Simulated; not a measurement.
# YSb: reading a single point

```
CELL_PARAMETERS angstrom
0.00000 2.98729 2.98729
2.98729 0.00000 2.98729
2.98729 2.98729 0.00000
ATOMIC_POSITIONS crystal
Sb 0.50000 0.50000 0.50000
Y 0.00000 0.00000 0.00000
```

Method: r2SCAN, no spin polarisation; PAW, plane waves to 500 eV, 10×10×10 Γ-centred mesh, gaussian occupations (width 0.1164 eV), atoms fixed.

(1) Give the Bader charges.

(2) What do density and ELF say about some of the short contacts?

(3) Is there a gap?

(4) What does the stress say?

Origin: a known structure type with other elements, at an estimated volume, so it need not be a known compound.

## Answers

(1) Bader charges in e: Y +1.68, Sb -1.68. In the mean Y gives up most and Sb takes most.

(2) Sb–Y at 2.99 Å: least valence density 0.25 e/Å³ and ELF 0.32 there. These are pseudo-fields; inside the PAW spheres they differ from the all-electron ones.

(3) It is a metal, with about 0.2 states/eV a cell as the mean within 0.25 eV of the Fermi level, mostly Y d (58 %) and Sb p (39 %).

(4) The pressure is 9.2 GPa (compression positive), so with the atoms held at these fractions the cell would first expand.

The run behind this (2 atoms in its input) needed 14 s on one thread (processor not recorded). The program was a development build.
